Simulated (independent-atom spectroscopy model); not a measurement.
# EuB₂O₄: ion backscattering

Material: EuB₂O₄, density 4.621 g/cm³ (from a DFT-relaxed cell). Simulated ion backscattering from a thin film (Rutherford cross sections with L'Ecuyer screening, mean atomic weights, no energy loss or resonances); ideal resolution, and atoms about as light as the ion give no peak.

Conditions: 2.3 MeV ⁴He ions, scattering angle 160°.

| energy (keV) | assignment | relative intensity | kinematic factor | cross section (b/sr) |
| --- | --- | --- | --- | --- |
| 508 | B | 0.96 | 0.2209 | 0.0197 |
| 853 | O | 5.8 | 0.3708 | 0.0590 |
| 2077 | Eu | 100.0 | 0.9028 | 4.08 |

Q: How do the shares of the listed intensity compare with the atomic fractions?

A: Eu: 93.7 % of the intensity, 14.3 % of the atoms; O: 5.4 % of the intensity, 57.1 % of the atoms; B: 0.9 % of the intensity, 28.6 % of the atoms. The Rutherford cross section grows roughly as Z².
